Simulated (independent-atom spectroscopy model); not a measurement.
**X-ray reflectivity of ZnO / Al₂O₃**

Simulated: specular X-ray reflectivity by Parratt recursion with Névot-Croce roughness and Henke factors; no beam divergence or background; θ is the grazing angle of incidence, not 2θ. Photon energy 8047.8 eV; layers from the top.

| layer | density (g/cm³) | thickness (nm) | roughness of its top (nm) |
| --- | --- | --- | --- |
| ZnO | 4.91 | 34 | 0.29 |
| Al₂O₃ | 3.95 | substrate | 0.82 |

(θ (°), log₁₀ R): (0.080, 0.00), (0.110, -0.01), (0.140, -0.01), (0.170, -0.01), (0.200, -0.02), (0.230, -0.02), (0.260, -0.03), (0.290, -0.06), (0.320, -0.54), (0.350, -0.88), (0.380, -1.19), (0.410, -1.50), (0.440, -1.50), (0.470, -1.74), (0.500, -1.99), (0.530, -1.97), (0.560, -2.07), (0.590, -2.31), (0.620, -2.40), (0.650, -2.38), (0.680, -2.50), (0.710, -2.69), (0.740, -2.73), (0.770, -2.72), (0.800, -2.83), (0.830, -3.00), (0.860, -3.03), (0.890, -3.01), (0.920, -3.11), (0.950, -3.25), (0.980, -3.29), (1.010, -3.27), (1.040, -3.34), (1.070, -3.47), (1.100, -3.52), (1.130, -3.51), (1.160, -3.56), (1.190, -3.67), (1.220, -3.73), (1.250, -3.72), (1.280, -3.76), (1.310, -3.85), (1.340, -3.92), (1.370, -3.92), (1.400, -3.94), (1.430, -4.02), (1.460, -4.09), (1.490, -4.11), (1.520, -4.12), (1.550, -4.18), (1.580, -4.25), (1.610, -4.28), (1.640, -4.29), (1.670, -4.34), (1.700, -4.40), (1.730, -4.44), (1.760, -4.46), (1.790, -4.49), (1.820, -4.54), (1.850, -4.59)

The reflectivity stays below one half from 0.32° on. Away from its ends the grid shows no minima deeper than 0.02 in log₁₀ R, and log₁₀ R is -4.6 at 1.85°.
